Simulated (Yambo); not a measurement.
Quantum ESPRESSO input (PBEsol, PseudoDojo standard norm-conserving files, scalar-relativistic) whose wavefunctions are converted with p2y:

```
&CONTROL
  calculation = 'nscf'
  pseudo_dir = './pseudo'
  outdir = './out'
/
&SYSTEM
  ibrav = 0
  nat = 2
  ntyp = 2
  ecutwfc = 80.0
  ecutrho = 320.0
  occupations = 'fixed'
  force_symmorphic = .true.
  nbnd = 163
  assume_isolated = '2D'
/
&ELECTRONS
  conv_thr = 2e-09
  diago_full_acc = .true.
  diago_thr_init = 1e-08
/
ATOMIC_SPECIES
Sb 121.7600 Sb.upf
Bi 208.9804 Bi.upf
CELL_PARAMETERS angstrom
  4.166349985096   0.000000000000   0.000000000000
 -2.083174992548   3.608164928150   0.000000000000
  0.000000000000   0.000000000000  14.600000000000
ATOMIC_POSITIONS crystal
Sb   0.333333333000   0.666666667000   0.057225268800
Bi  -0.000000000000   0.000000000333  -0.057225268800
K_POINTS automatic
3 3 1 0 0 0
```

Yambo's initialisation report on symmetry, reciprocal space, the k grid and the gaps on this mesh:

```
  [02.02] Symmetries
  ==================

  Inversion symmetry    : yes
  Spatial inversion     : no
  Inversion index       :   7
  K-space Time-reversal : yes
  Magnetic symmetries   : no
  Time-reversal derived K-space symmetries:   7  12
  Group table correct   : yes
  Symmetries units      :  [cc]

  [02.03] Reciprocal space
  ========================

  nG shells         :   6355
  nG charge         :  143329
  nG WFs            :  20975
  nC WFs            :  17947
  G-vecs. in first 80 shells:  [ Number ]
     1    3    5    7    9   15   27   39   41
    53   65   67   79   81   87   99  111  123
   135  137  149  161  167  179  191  203  215
   227  229  241  253  265  277  289  291  303
    315   327   339   363   375   399   401   425   437
    449   473   485   509   511   523   529   541   553
    577   589   601   613   625   649   661   663   675
    687   711   723   735   747   759   783   785   797
    803   815   827   839   851   863   875   887
  ...
  Shell energy in first 80 shells:  [ mHa ]
     0.0000   25.9314  103.7257  233.3828  414.9027  424.5797  450.5111  528.3054  648.2855
    657.962      839.482      933.531      1072.87      1270.64      1273.74      1299.67      1358.11      1377.46
    1507.12      1659.61      1688.64      1695.22      1698.32      1724.25      1802.04      1922.02      1931.70
    2084.19      2100.45      2113.22      2207.27      2346.60      2525.02      2544.38      2593.14      2631.85
    2933.35      2968.96      2972.06      2997.99      3017.72      3075.78      3137.70      3205.44      3357.93
    3374.18      3386.96      3562.28      3620.34      3734.12      3798.76      3821.22      3847.15      3866.88
    3905.59      3924.94      4054.60      4158.70      4236.12      4242.70      4291.46      4382.41      4411.44
    4469.50      4631.67      4754.75      4806.99      4836.02      5007.86      5072.50      5082.56      5091.86
    5094.96      5120.89      5198.68      5328.34      5432.44      5480.83      5507.14      5509.86
  ...

  [02.04] K-grid lattice
  ======================

  Compatible Grid is   : 2D
  Base K vectors       :  K_min[ 1 ]  K_min[ 2 ]  K_min[ 3 ]
  K_min[ 1 ] :  0.000000 -0.333333  0.000000 [rlu]
  K_min[ 2 ] : -0.33333      0.49127E-14   0.0000     [rlu]
  Grid dimensions      :  3  3
  K lattice UC volume  :  0.018608 [a.u.]

  IBZ K-points                                      :  3
  BZ  K-points                                      :   9

  K/Q-points units:
  rlu = crystal or reduced units; cc = cartesian coordinates; iku = interal k-units

  K [1]          [rlu]:  0.000000  0.000000  0.000000
         WF components:  17947
  K [2]          [rlu]:  0.000000  0.333333  0.000000
         WF components:  17892
  K [3]          [rlu]:  0.333333  0.333333  0.000000
         WF components:  17883

  [02.05] Energies & Occupations
  ==============================

  [X] === General ===
  [X] Electronic Temperature                        :  0.000000  0.000000 [eV K]
  [X] Bosonic    Temperature                        :  0.000000  0.000000 [eV K]
  [X] Finite Temperature mode                       : no
  [X] El. density                                   :  0.13669E+24 [cm-3]
  [X] Fermi Level                                   : -4.481615 [eV]

  [X] === Gaps and Widths ===
  [X] Conduction Band Min                           :  1.008334 [eV]
  [X] Valence Band Max                              :  0.000000 [eV]
  [X] Filled Bands                                  :  15
  [X] Empty Bands                                   :   16  163
  [X] Direct Gap                                    :  1.008334 [eV]
  [X] Direct Gap localized at k                     :  1
  [X] Indirect Gap                                  :  1.008334 [eV]
  [X] Indirect Gap between kpts                     :  1  1
  [X] Last valence band width                       :  1.938008 [eV]
  [X] 1st conduction band width                     :  0.309060 [eV]
```
The gaps are PBEsol values on this mesh alone; only operations without fractional translations are kept.

Spin-orbit coupling is not included.

Geometry relaxed with PBEsol.
